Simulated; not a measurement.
## Computed frozen-phonon scan: WSe2 (space group P-3m1)

Starting cell, a slab of four WSe$_{2}$ layers with vacuum along c (space group P-3m1):

```
CELL_PARAMETERS angstrom
      3.24924     0.00000     0.00000
     -1.62462     2.81392     0.00000
      0.00000     0.00000    34.56407
ATOMIC_POSITIONS crystal
  W  0.66667 0.33333 0.90725
  W  0.33333 0.66667 0.09275
  W  0.66667 0.33333 0.27808
  W  0.33333 0.66667 0.72192
  Se 0.33333 0.66667 0.95548
  Se 0.66667 0.33333 0.04452
  Se 0.33333 0.66667 0.32622
  Se 0.66667 0.33333 0.67378
  Se 0.66667 0.33333 0.77016
  Se 0.33333 0.66667 0.22984
  Se 0.66667 0.33333 0.14098
  Se 0.33333 0.66667 0.85902
```

The atoms are displaced by Q × the pattern below (from a DFPT mode at Γ, largest move 1; Q in Å), at fixed cell.

```tsv
atom	x	y	z
W1	0.000	0.000	-0.011
W2	0.000	0.000	-0.011
W3	0.000	0.000	-0.002
W4	0.000	0.000	-0.002
Se5	0.000	0.000	0.581
Se6	0.000	0.000	0.581
Se7	0.000	0.000	-0.968
Se8	0.000	0.000	-0.968
Se9	0.000	0.000	1.000
Se10	0.000	0.000	1.000
Se11	0.000	0.000	-0.583
Se12	0.000	0.000	-0.583
```

All values below come from LDA (plane waves to 420 eV, PAW, scalar-relativistic). k mesh 9×9×1 (Γ-centred), Fermi-Dirac smearing 0.05 eV. The energy includes the smearing's −TS. Stress and pressure are positive under compression and are taken over the whole cell, vacuum included, so they aren't those of bulk WSe2. Spin-orbit coupling is left out, though W is heavy. This structure of WSe2 comes from the Materials Project and wasn't matched to a measured cell, so whether it has been observed is unchecked; the measured ambient cells at hand have space group No. 194. WSe2 is run without spin polarisation. WSe2 was relaxed with its symmetry unable to fall. ΔE is measured from the undisplaced structure.

```
Q (Å)   ΔE (meV/cell)  P (GPa)  −dE/dQ from forces (eV/Å)
------  -------------  -------  -------------------------
-0.280           3861     4.22                     28.071
-0.233           2666     2.93                     23.185
-0.187           1696     1.88                     18.381
-0.140            949     1.06                     13.647
-0.093            420     0.47                      9.030
-0.047            105     0.12                      4.496
0.000               0     0.00                      0.000
0.047             105     0.12                     -4.496
0.093             420     0.47                     -9.030
0.140             949     1.06                    -13.647
0.187            1696     1.88                    -18.381
0.233            2666     2.93                    -23.185
0.280            3861     4.22                    -28.071
```

What the scan shows:

```
Quantity                                                                                                             Result
-----------------------------------------------------------  --------------------------------------------------------------
Energy at Q = 0.280 Å                                                                                         3861 meV/cell
Space group of the distorted cell                                                        P3m1 (No. 156), lowered from P-3m1
Symmetry of the curve                                                                         even: the same for both signs
Shape of the curve                                           a single well with its minimum at or next to zero displacement
Harmonic wavenumber from the curvature (finite differences)                                                        252 cm⁻¹
Wavenumber by perturbation theory (DFPT, on another k mesh)                                                        252 cm⁻¹
```

(A displaced cell: forces are minus the slopes of the energy, force constants its curvatures, and phonons follow from these.)
